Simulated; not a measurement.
Monolayer Ga (flat triangular-type, P6/mmm in the vacuum cell, 1 atoms) under equal strain ε along x and y, atoms relaxed, r²SCAN+D4 in a plane-wave PAW code. Strained cells keep size and symmetry, so buckling is not allowed; words on stability below refer to the unstrained layer.

```csv
ε (%),tension xx (N/m)
-4,-2.94
-2,-1.17
0,0.00
2,?
4,1.66
```

### Question
Fit the shown tensions and predict the withheld one.

### Answer
A parabola gives σ = 0.06 + 57.0ε + (-432)ε² N/m, whose slope estimates C11 + C12. At ε = 0.02 that is 1.03 N/m. The run itself gave 0.89 N/m.

The layer was typed in or built on a layer type; whether it exists free-standing was not checked. It is flat by the symmetry kept. Symmetry was held in the r²SCAN+D4 relaxation; whether a distortion lowers the energy is not shown. The pairwise dispersion correction was not fitted to metals.

Potentials: the later of the program's two PAW sets.
